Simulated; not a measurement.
Q: CoSi in space group P2_13 (No. 198; Co on 4a, Si on 4a) is relaxed with PBEsol (plane waves, PAW). What lattice parameters of the conventional cell result?

A: a = 4.386 Å.

Q: Give the free coordinates with the occupied sites.

A: In one choice of origin and axes:

| atom | site | symmetry | x | y | z |
|---|---|---|---|---|---|
| Co | 4a | .3. | 0.1457 | 0.1457 | 0.1457 |
| Si | 4a | .3. | 0.8433 | 0.8433 | 0.8433 |

Q: Is it a metal or does it have a gap at this level?

A: No gap at this level.

Symmetry was held in the PBEsol relaxation; of distortions, only those at the zone centre were tested. The run is not spin-polarised.

Potentials: the later of the program's two PAW sets.
